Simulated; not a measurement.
# Calculated with an electronic-structure code: PAuSe$_{4}$, relaxation

Run with:

```bash
dft run input.yaml --threads 2 --pin off --max-ram 2560MiB --backend cpu --events-out ev --progress --plain --runs-dir out
```

input.yaml:

```yaml
crystal:
  lattice:
    - [6.08666966, 0.01968445, 0.02166019]
    - [1.35944269, 6.87202146, 0.00757041]
    - [0.38473196, 1.62774863, 7.93815049]
  atoms:
    - { symbol: Se, position: [0.422508, 0.243555, 0.366197] }
    - { symbol: Se, position: [0.587972, 0.736837, 0.630468] }
    - { symbol: Se, position: [0.041489, 0.023549, 0.703168] }
    - { symbol: Se, position: [0.952859, 0.978967, 0.292796] }
    - { symbol: Se, position: [0.163529, 0.52382, 0.669236] }
    - { symbol: Se, position: [0.852202, 0.475677, 0.334229] }
    - { symbol: Au, position: [0.004643, 0.995896, 0.007214] }
    - { symbol: Au, position: [0.494867, 0.499163, 0.505857] }
    - { symbol: Se, position: [0.712339, 0.296456, 0.988151] }
    - { symbol: Se, position: [0.283609, 0.712277, 0.016058] }
    - { symbol: P, position: [0.734041, 0.245317, 0.245829] }
    - { symbol: P, position: [0.264419, 0.756768, 0.756284] }
kpoints:
  mp_grid: { grid: [3, 3, 3], shift: [0.0, 0.0, 0.5] }
magnetization:
  spin_polarized: false
scf:
  occupations: { method: cold, width: 0.0795 }
  lower_state_search: "off"
hamiltonian:
  pseudopotentials: { kind: paw }
  xc: pbesol
basis:
  ecutwfc: 420
  fft_grid_basis: typed
relax:
  max_steps: 60
  cell: { p_target: 0.0 }
output:
  forces: true
  stress: true
  eigenvalues: true
  bader: false
  populations: true
  elf: true
  write_potential: true
  volumetric_format: npy
  dos:
    e_range: [-12, 8]
    de: 0.05
    projected: { site_lists: { Au: [Au], P: [P], Se: [Se] } }
  write_density: true
checkpoint:
  read: saved_state
```

Origin of the cell: a known structure type with other elements, at an estimated volume, so it need not be a known compound.

The saved state is a converged single point of the same cell.

Output (shortened):

```
Pseudopotentials: kind: paw
Pseudopotential: Se, paw, valence charge 16, recommended cutoff 420 eV (normal), Se.paw
Pseudopotential: Au, paw, valence charge 19, recommended cutoff 420 eV (normal), Au.paw
Pseudopotential: P, paw, valence charge 5, recommended cutoff 420 eV (normal), P.paw
Functional definition: PBEsol
  exchange = pbesol_x
  correlation = pbesol_c
Crystal: 12 atoms, lattice volume = 331.738 Å³
Basis set: ecut = 420 eV, 6497 PW (Γ), exchange–correlation on 90×96×120 points (8 copies of the dense FFT grid, shifted against one another)
Bands: 106, of which v1, the nominal top of the filled ones, is band 88 counted from 1 (87 counted from 0)
Symmetry: 1 space group operations
Space group: P1 (ITA 1), of the structure as read, at distance tolerance 6.9e-5 Å
k-points: 14 of 27 (time reversal used)
[… 10 lines left out …]
Initial density: read from a saved state, or passed on in memory by an earlier SCF of this step, an earlier step, the calling program or the single point that the run made first
Functional: x = pbesol(κ = 0.804, μ = 0.123457), c = pbesol(β = 0.046)
SCF iter   1: F=—  HF=-70886.515595 eV  Δρ=6.54e-4  dr2=1.79e-3
SCF iter   2: F=—  HF=-70886.518707 eV  S|Δr|=    0.00e0  Δρ=3.49e-4  dr2=4.72e-4
SCF iter   3: F=—  HF=-70886.520134 eV  S|Δr|=    0.00e0  Δρ=9.86e-5  dr2=5.73e-5
SCF iter   4: F=—  HF=-70886.520185 eV  S|Δr|=    0.00e0  Δρ=4.00e-5  dr2=9.08e-6
SCF iter   5: F=—  HF=-70886.520192 eV  S|Δr|=    0.00e0  Δρ=1.51e-5  dr2=1.01e-6
SCF iter   6: F=—  HF=-70886.520194 eV  S|Δr|=    0.00e0  Δρ=6.20e-6  dr2=2.29e-7
SCF iter   7: F=-70886.520194 eV  HF=-70886.520194 eV  S|Δr|=    0.00e0  Δρ=2.20e-6  dr2=2.97e-8
relax step   1: F+E_penalty+E_count = -70886.520194 eV  Δ(F+E_penalty+E_count) = +0.000e0 eV  max|allowed force component| = 3.055e0 eV/Å  Δτ_max = 0.0000 Å  P = +10.569 GPa  Ω = 331.738 Å³ […]
relax step   2: F+E_penalty+E_count = -70888.361364 eV  Δ(F+E_penalty+E_count) = -1.841e0 eV  max|allowed force component| = 2.472e-1 eV/Å  Δτ_max = 0.1144 Å  P = -0.009 GPa  Ω = 355.739 Å³ […]
relax step   3: F+E_penalty+E_count = -70888.373023 eV  Δ(F+E_penalty+E_count) = -1.166e-2 eV  max|allowed force component| = 2.714e-1 eV/Å  Δτ_max = 0.1998 Å  P = +0.307 GPa  Ω = 355.829 Å³ […]
relax step   4: F+E_penalty+E_count = -70888.420567 eV  Δ(F+E_penalty+E_count) = -4.754e-2 eV  max|allowed force component| = 1.110e-1 eV/Å  Δτ_max = 0.1254 Å  P = +0.046 GPa  Ω = 353.898 Å³ […]
relax step   5: F+E_penalty+E_count = -70888.421326 eV  Δ(F+E_penalty+E_count) = -7.581e-4 eV  max|allowed force component| = 1.521e-1 eV/Å  Δτ_max = 0.2000 Å  P = -0.032 GPa  Ω = 356.026 Å³ […]
relax step   6: F+E_penalty+E_count = -70888.415572 eV  Δ(F+E_penalty+E_count) = +5.753e-3 eV  max|allowed force component| = 1.063e-1 eV/Å  Δτ_max = 0.2000 Å  P = -0.182 GPa  Ω = 364.176 Å³ […]
relax step   7: F+E_penalty+E_count = -70888.433599 eV  Δ(F+E_penalty+E_count) = -1.227e-2 eV  max|allowed force component| = 4.583e-2 eV/Å  Δτ_max = 0.0778 Å  P = +0.019 GPa  Ω = 356.961 Å³ […]
relax step   8: F+E_penalty+E_count = -70888.436248 eV  Δ(F+E_penalty+E_count) = -2.648e-3 eV  max|allowed force component| = 1.816e-2 eV/Å  Δτ_max = 0.0210 Å  P = +0.029 GPa  Ω = 355.338 Å³ […]
relax step   9: F+E_penalty+E_count = -70888.436479 eV  Δ(F+E_penalty+E_count) = -2.315e-4 eV  max|allowed force component| = 9.087e-3 eV/Å  Δτ_max = 0.0095 Å  P = -0.024 GPa  Ω = 356.325 Å³ […]
relax step  10: F+E_penalty+E_count = -70888.440361 eV  Δ(F+E_penalty+E_count) = -3.882e-3 eV  max|allowed force component| = 9.374e-3 eV/Å  Δτ_max = 0.0000 Å  P = -0.019 GPa  Ω = 356.325 Å³  stress off target by 3.23e-2 GPa […]
SCF 10 converged in 9 iterations: F = -70888.440361 eV  dr2 = 7.61e-11
basis re-selected at this cell: Δ(F+E_penalty+E_count) = -3.882e-3 eV, ΔP = +0.006 GPa vs the last step (what re-selecting the basis moved, of the pressure what is left beyond the Pulay corre […]
SCF converged after 9 iterations
Stability not checked: this state was not tested for a lower state beside it, because cold or Methfessel-Paxton smearing, or corrected tetrahedra, fill the levels in a way that the test cannot read (fill_not_monotonic; […]
Free energy (F): -70888.440361 eV
Harris-Foulkes:  -70888.440361 eV  (|F-HF|=4.37e-11)
Internal energy: -70888.440361 eV  (E = F + TS)
E sigma→0 (E₀):  -70888.440361 eV
Fermi energy:    6.073921 eV
--- Per-component energies (eV) ---
  E_band       = -4384.151739
  E_kinetic    = 2294.551916
  E_local      = -30715.625063  (includes V_loc(G=0)·N_el)
  E_nonlocal   = -4518.366940
  E_hartree    = 14504.048534
  E_xc         = -1398.456839
  E_vxc        = -1450.463827  (∫ρ·V_xc dr)
  E_paw        = -35182.616679  (= ΣΔE_a)
  E_vpaw       = 997.657625  (= ΣTr[D̂ρ^β])
  E_aug_tail   = -0.002074  (compensation charges beyond the density's cutoff)
  E_ewald      = -15880.751969
  E_core_change = 8.778754  (= ΣΔE_core)
  E_smearing   = 0.000000  (= −TS)
  Σ components = -70888.440361   (vs F -70888.440361, Δ=0.00e0)
--- Forces (eV/Å), atoms counted from 1 ---
  atom   1  Se    -0.001489     0.005332    -0.000929
  atom   2  Se     0.001531    -0.004943     0.001890
  atom   3  Se     0.001304    -0.003755     0.008910
  atom   4  Se    -0.000515     0.003807    -0.009374
  atom   5  Se     0.000322    -0.000408    -0.001906
  atom   6  Se     0.000080     0.001270     0.002151
  atom   7  Au    -0.000344    -0.001579     0.000833
  atom   8  Au    -0.000574     0.000201    -0.000048
  atom   9  Se     0.002170    -0.000001     0.006331
  atom  10  Se    -0.003187     0.001229    -0.006965
  atom  11  P      0.000587    -0.002610    -0.006166
  atom  12  P      0.000116     0.001458     0.005273
  max |Σ_I F_I| component: 2.16e-8 eV/Å
--- Stress (GPa, compression-positive) ---
       -0.015041      -0.001833      -0.003248
       -0.001833      -0.015519       0.010316
       -0.003248       0.010316      -0.025690
  P = ⅓ Tr σ = -0.0188 GPa (-0.188 kbar)
--- Relaxed structure (9 steps of the walk, 8 accepted, 1 SCFs on fresh bases) ---
  F+E_penalty+E_count = -70888.440361 eV   max|allowed force component| = 9.374e-3 eV/Å   (the final SCF, on the basis selected at the relaxed cell)
  cell:  # Å, volume = 356.3247 Å³
    - [5.996706, 0.006606, -0.016774]
    - [1.322796, 7.305169, 0.102826]
    - [0.323908, 1.850115, 8.161673]
  atoms:
    - { symbol: Se, position: [0.406880, 0.260368, 0.365589] }
    - { symbol: Se, position: [0.595462, 0.737674, 0.636930] }
    - { symbol: Se, position: [0.040210, 0.033162, 0.699909] }
    - { symbol: Se, position: [0.962126, 0.964866, 0.302676] }
    - { symbol: Se, position: [0.135796, 0.533276, 0.647795] }
    - { symbol: Se, position: [0.866587, 0.464726, 0.354824] }
    - { symbol: Au, position: [0.001271, 0.999061, 0.001289] }
    - { symbol: Au, position: [0.501182, 0.498996, 0.501295] }
    - { symbol: Se, position: [0.755982, 0.309797, 0.978635] }
    - { symbol: Se, position: [0.246604, 0.688310, 0.023955] }
    - { symbol: P, position: [0.746918, 0.248721, 0.249758] }
    - { symbol: P, position: [0.255459, 0.749326, 0.752832] }
--- Löwdin populations: 12 sites ---
  site symbol       q [e]
     0     Se     16.2038
     1     Se     16.2038
     2     Se     16.2259
     3     Se     16.2260
     4     Se     16.2089
     5     Se     16.2088
     6     Au     18.3102
     7     Au     18.3266
     8     Se     16.2248
     9     Se     16.2248
    10      P      4.3205
    11      P      4.3205
  spilling = 0.005656 (of n_electrons = 176.000000)
```

Before:

Space group P1 (No. 1); the run's cell has a = 6.087 Å, b = 7.005 Å, c = 8.112 Å, α = 78.05°, β = 87.04°, γ = 78.62°. Shortest distances: P–Se 2.04 Å, Au–Se 2.29 Å, Au–P 3.07 Å, Se–Se 3.16 Å.

The relaxed structure.

Space group P-1 (No. 2); the run's cell has a = 5.997 Å, b = 7.425 Å, c = 8.375 Å, α = 76.25°, β = 87.93°, γ = 79.68°. Shortest distances: P–Se 2.21 Å, Au–Se 2.47 Å, Se–Se 3.17 Å, Au–P 3.27 Å.

| Quantity | Value |
| --- | --- |
| Free energy lowered by | 160.0 meV/atom |
| Volume change | 7.41 % |
| Final pressure | -0.02 GPa |
| Relaxation steps listed | 10 |

Caveats: no spin-orbit coupling, though heavy elements are present.

The run took 8.1 min on 2 threads of Arm Neoverse V1, with other jobs on the host, peak memory 0.99 GiB, from a saved density.
